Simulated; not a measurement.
Starting cell, Mg₂Ge (anti-fluorite):

```
CELL_PARAMETERS angstrom
      0.00000     3.18187     3.18187
      3.18187     0.00000     3.18187
      3.18187     3.18187     0.00000
ATOMIC_POSITIONS crystal
  Ge 0.00000 0.00000 0.00000
  Mg 0.25000 0.25000 0.25000
  Mg 0.75000 0.75000 0.75000
```

In each cell atom 2 (Mg, nearest neighbour Ge at 2.756 Å; its periodic images, 4.5 Å or more away, move with it) moves by s·(-0.577, 0.577, 0.577) (towards the nearest neighbour), the rest being held.

Computed with PBEsol (plane waves to 420 eV, PAW, scalar-relativistic). k mesh 7×7×7 (Γ-centred), Fermi-Dirac smearing 0.05 eV. Energies are smeared free energies. As the smearing reaches across the gap at some points, energies and forces of such displacements shift with the k mesh and the smearing. Mg2Ge was relaxed with its symmetry unable to fall. ΔE is measured from the undisplaced structure. The last digit holds for this mesh only.

```tsv
s (Å)	ΔE (meV/cell)
-0.550	417.8
-0.440	290.4
-0.330	177.1
-0.220	85.2
-0.110	23.0
0.000	0.0
0.110	27.1
0.220	118.0
0.330	290.4
0.440	568.4
0.550	986.1
```

Problem. What force constant k = d²E/ds² at s = 0 does the table give?

Solution. 4.1 eV/Å². It is the second difference of the nearest points, corrected with the next pair.

Problem. With k = 4.13 eV/Å² from the forces, is the well harmonic out to s = 0.550 Å?

Solution. ½ks² = 624 meV/cell against the computed 986 meV/cell, so the well is stiffer than harmonic there.

(A displaced cell: forces are minus the slopes of the energy, force constants its curvatures, and phonons follow from these.)
